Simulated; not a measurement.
According to plane-wave PAW PBEsol, InP in the hexagonal phase (P6_3mc; In on 2b, P on 2b, In on 2a, P on 2a) relaxes to a = 4.152 Å, c = 13.596 Å. In on 2b has 4 nearest neighbours from 2.54 Å (tetrahedral); P on 2b has 4 nearest neighbours from 2.54 Å (tetrahedral); In on 2a has 4 nearest neighbours from 2.54 Å (tetrahedral); P on 2a has 4 nearest neighbours from 2.54 Å (tetrahedral). Its formation energy from the elements is -0.21 eV/atom, with no fitted shifts.

It is gapped at this level: 0.60 eV (direct). The valence maximum lies at Γ and the conduction minimum at Γ. Electrons at the band edge weigh 0.049 mₑ (isotropic).

Perturbation theory gives ε∞ = 11.2 (xx = yy), 11.2 (zz). Born charges are In +2.47 to +2.48, P -2.48 to -2.47 e.

The start of the workflow was typed in or built on a structure type; the Crystallography Open Database copy checked does not list it. It is not the phase usual at ambient conditions (space group No. 216). Symmetry was held in the PBEsol relaxation; whether a distortion lowers the energy is not shown. The references are the lowest solids computed at this level, not always the standard phases. Spin–orbit coupling is left out wherever it is not named.

Potentials: the later of the program's two PAW sets.
